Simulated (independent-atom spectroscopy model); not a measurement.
## X-ray reflectivity of Ag / Pt / Ta / MgO

Simulated: specular X-ray reflectivity by Parratt recursion with Névot-Croce roughness and Henke factors; no beam divergence or background; θ is the grazing angle of incidence, not 2θ. Photon energy 8047.8 eV; layers from the top.

```tsv
layer	density (g/cm³)	thickness (nm)	roughness of its top (nm)
Ag	10.38	24.8	0.24
Pt	20.99	1.97	0.24
Ta	14.67	27.5	0.41
MgO	3.58	substrate	0.66
```

(θ (°), log₁₀ R): (0.070, -0.01), (0.090, -0.02), (0.110, -0.02), (0.130, -0.02), (0.150, -0.03), (0.170, -0.03), (0.190, -0.04), (0.210, -0.04), (0.230, -0.05), (0.250, -0.05), (0.270, -0.06), (0.290, -0.07), (0.310, -0.08), (0.330, -0.09), (0.350, -0.10), (0.370, -0.12), (0.390, -0.15), (0.410, -0.20), (0.430, -0.30), (0.450, -0.55), (0.470, -0.66), (0.490, -0.67), (0.510, -0.99), (0.530, -1.60), (0.550, -1.22), (0.570, -1.10), (0.590, -1.03), (0.610, -1.37), (0.630, -2.13), (0.650, -2.10), (0.670, -1.85), (0.690, -1.38), (0.710, -1.33), (0.730, -1.64), (0.750, -2.12), (0.770, -2.52), (0.790, -3.19), (0.810, -1.95), (0.830, -1.64), (0.850, -1.71)

The reflectivity stays below one half from 0.45° on. Away from its ends the grid shows 3 minima deeper than 0.02 in log₁₀ R, and log₁₀ R is -1.7 at 0.85°.
